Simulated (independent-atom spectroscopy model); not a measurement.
## Ga₃Os: ion backscattering

Material: Ga₃Os, density 9.28 g/cm³ (from a DFT-relaxed cell). Calculated for a thin film: kinematic factor at the mean atomic weight, Rutherford cross section in the laboratory frame with L'Ecuyer screening, area = atoms × cross section. Energy loss, isotope splitting and nuclear resonances are left out, resolution is ideal, and atoms about as light as the ion give no peak.

Input settings:

```yaml
task: "rbs"
elements: ["Ga", "Os"]
counts: [3, 1]
density: 9.28   # g/cm^3
ion: "He"
ion_energy: 1.5   # MeV
scattering_angle: 170   # deg
```

Conditions: 1.5 MeV ⁴He ions, scattering angle 170°.

| energy (keV) | assignment | relative intensity | kinematic factor | cross section (b/sr) |
| --- | --- | --- | --- | --- |
| 1194 | Ga | 50.4 | 0.7960 | 2.22 |
| 1380 | Os | 100.0 | 0.9199 | 13.2 |

Question: How do the shares of the listed intensity compare with the atomic fractions?

Answer: Os: 66.5 % of the intensity, 25.0 % of the atoms; Ga: 33.5 % of the intensity, 75.0 % of the atoms. The Rutherford cross section grows roughly as Z².
